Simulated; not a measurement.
In PBE in a plane-wave PAW code, SiO$_{2}$ in the hexagonal phase (P6_3/mmc; Si on 2c, O on 4f) relaxes to a = 2.624 Å, c = 11.652 Å. Si has 6 nearest neighbours from 1.86 Å (trigonal prismatic); O has 3 nearest neighbours from 1.86 Å (trigonal pyramidal). Its formation energy from the elements is -1.69 eV/atom, with no fitted shifts.

The Kohn–Sham gap is 3.19 eV (indirect). The valence maximum lies on the K–Γ line, 5 % of the way from K and the conduction minimum at Γ. HSE06 on the same cell gives 4.97 eV. The electron mass is 0.33 along x (mₑ).

A made-up cell: these elements were put on the sites of a structure type; the Crystallography Open Database files this formula in space group No. 194, but the cells were not matched. It is not the phase usual at ambient conditions (space group No. 92, 152, 154). The PBE relaxation kept the symmetry of its start; whether a distortion lowers the energy is not shown. The volume moved by 58 % from the start of the relaxation. A crystal of weakly bound layers computed without a dispersion correction: the cell and the soft elastic constants depend strongly on that. The references are the lowest solids computed at this level, not always the standard phases (solids in place of the gases).

Potentials: the later of the program's two PAW sets.
